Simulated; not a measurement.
MnPd:
```yaml
crystal:
  lattice:
    - [0.00000, 3.04994, 3.04994]
    - [3.04994, 0.00000, 3.04994]
    - [3.04994, 3.04994, 0.00000]
  atoms:
    - { symbol: Pd, position: [0.75000, 0.75000, 0.75000] }
    - { symbol: Mn, position: [0.00000, 0.00000, 0.00000], spin: 4.0 }
    - { symbol: Pd, position: [0.25000, 0.25000, 0.25000] }
    - { symbol: Mn, position: [0.50000, 0.50000, 0.50000], spin: -4.0 }
```

Relaxed with PBEsol (plane waves, PAW). Indices refer to the conventional cell of Pm-3m, a = b = c = 3.050 Å, α = β = γ = 90.00°.

Simulate the powder diffraction pattern (Cu Kα, λ = 1.54184 Å; lines above 1 %) up to 2θ = 90°.

Simulated powder pattern, Cu Kα, λ = 1.54184 Å (kinematic, ideal powder, no thermal factors, no anomalous dispersion; the 30 strongest lines at most, above 1 %, up to 2θ = 90°):

```json
[
 {"2θ (°)": "29.28", "d (Å)": "3.050", "I/Imax (%)": "14", "hkl": "(100)"},
 {"2θ (°)": "41.89", "d (Å)": "2.157", "I/Imax (%)": "100", "hkl": "(110)"},
 {"2θ (°)": "51.93", "d (Å)": "1.761", "I/Imax (%)": "3.7", "hkl": "(111)"},
 {"2θ (°)": "60.73", "d (Å)": "1.525", "I/Imax (%)": "15", "hkl": "(200)"},
 {"2θ (°)": "68.83", "d (Å)": "1.364", "I/Imax (%)": "4.8", "hkl": "(210)"},
 {"2θ (°)": "76.51", "d (Å)": "1.245", "I/Imax (%)": "30", "hkl": "(211)"}
]
```

The workflow started from an entry of the Crystallography Open Database (COD), which files this formula under 2 space groups. Its standing as an ambient phase is unchecked. Symmetry was held in the PBEsol relaxation, as lowered by the spin order. At this level the phase is mechanically unstable. The final state is antiferromagnetic, chosen from 4 collinear starts compared on coarse meshes (ties went to the first, and starts can fall back to one state), not a proven ground state. The volume moved by 39 % from the start of the relaxation. Point labels and valley counts follow the cell and symmetry of the run, lower than the named group.

Potentials: the later of the program's two PAW sets.
